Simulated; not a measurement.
A starting guess for BeTe:

```yaml
crystal:
  lattice:
    - [0.00000, 2.79904, 2.79904]
    - [2.79904, 0.00000, 2.79904]
    - [2.79904, 2.79904, 0.00000]
  atoms:
    - { symbol: Te, position: [0.75000, 0.75000, 0.75000] }
    - { symbol: Be, position: [0.00000, 0.00000, 0.00000] }
```

Question: What pressure does PBE (plane waves, PAW) find here?

Answer: 2.1 GPa.

Question: Cell and atoms are relaxed under the start's symmetry. What changes?

Answer: The volume grows by 3.6 % and the energy changes by -5 meV/atom; space group F-43m. Structure at the end of this first relaxation, on a coarse k-mesh:
```yaml
crystal:
  lattice:
    - [0.00000, 2.83267, 2.83267]
    - [2.83267, 0.00000, 2.83267]
    - [2.83267, 2.83267, 0.00000]
  atoms:
    - { symbol: Te, position: [0.75000, 0.75000, 0.75000] }
    - { symbol: Be, position: [0.00000, 0.00000, 0.00000] }
```

The cell was relaxed with PBE under the symmetry of its start. Spin–orbit coupling is left out wherever it is not named.

Potentials: the later of the program's two PAW sets.
